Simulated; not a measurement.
# From formation energies to a reaction energy: Sb3As2Pb5

Level of theory: DFT PBE, scalar-relativistic, plane waves, PAW. All cells share a 420 eV cutoff and Γ-centred k meshes spaced at most about 0.3 Å⁻¹ (about 0.25 or finer for metals, 2π included). No spin polarisation.

Energies over the elements count from the elements' standard structures at the same level, with no fitted energy shifts.

These are static total energies at zero pressure. These runs have no spin–orbit coupling, which can matter for Pb and Sb. The reference form of As is held partly by dispersion forces, which this level lacks.

A trial structure of Sb3As2Pb5 (reached from: random cell; relaxed: space group P6/mmm (No. 191), a = 10.488 Å, c = 5.952 Å) has a formation energy of 0.384 eV/atom. At its composition the lowest mixture among the elements and 5 reference phases computed alike (others may be missing) consists of these:

```
     phase             source  ΔE_f (eV/atom)
Sb (solid)            element          -0.002
Pb (solid)            element          -0.007
SbAs (R3m)  Materials Project          -0.010
```

The lowest database cells of Sb (-0.002) and Pb (-0.007) lie slightly below the reference, hence the non-zero entries.

Task: Write the balanced decomposition and find its energy per atom, per formula unit and per mole of formula units.

Result: Balancing Sb, As and Pb gives Sb3As2Pb5 → Sb + 5 Pb + 2 SbAs. The left side holds 10 atoms, and the products take 1/10 (Sb), 5/10 (Pb) and 4/10 (SbAs) of them. The mixture therefore lies at 1/10 × (-0.002) + 5/10 × (-0.007) + 4/10 × (-0.010) = -0.008 eV/atom. The reaction energy is -0.008 − (0.384) = -0.392 eV/atom. Times 10 atoms that is -3.920 eV per Sb3As2Pb5, and times 96.485 it is -378 kJ per mole of Sb3As2Pb5. Decomposition is downhill, so the trial structure is unstable against this mixture.
